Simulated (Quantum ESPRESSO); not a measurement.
# LiGaH₄ (Cmcm) under strain

```
CELL_PARAMETERS angstrom
      3.21235    -3.46443     0.00000
      3.21235     3.46443     0.00000
      0.00000     0.00000     6.08969
ATOMIC_POSITIONS crystal
  Li 0.57367 0.42633 0.75000
  Li 0.42633 0.57367 0.25000
  Ga 0.17773 0.82227 0.75000
  Ga 0.82227 0.17773 0.25000
  H  0.32416 0.67584 0.54723
  H  0.67584 0.32416 0.45277
  H  0.67584 0.32416 0.04723
  H  0.32416 0.67584 0.95277
  H  0.84837 0.75049 0.75000
  H  0.15163 0.24951 0.25000
  H  0.75049 0.84837 0.25000
  H  0.24951 0.15163 0.75000
```
The geometry is a computed Materials Project entry, not a measured one. It is LiGaH4 in Cmcm; whether this form has been observed was not checked. Stability against distortions was not tested. Forces on the atoms reach 0.13 eV/Å at this level.

Isotropic strain: all lattice vectors are scaled together, so the volume changes by about three times as much; fractional positions kept.

Method: field gradients by PBE PAW (JTH datasets; density from pw.x of a modified build of Quantum ESPRESSO, gradients reconstructed from it by a script), 30 Ha, k-mesh 5×5×4 through Γ. Values are those of the named site's first atom. Cores are frozen. Against all-electron runs on small test molecules, this scheme's |Vzz| missed by +6 % on Li, −8 % on Ga, −3 to +1 % on H.

| lattice scale factor | Vzz Ga (a.u.) | Vzz H1 (a.u.) | Vzz H2 (a.u.) |
|---|---|---|---|
| 0.98 | 0.459 | 0.130 | 0.140 |
| 1 | 0.441 | 0.115 | 0.124 |
| 1.02 | 0.424 | 0.102 | 0.109 |
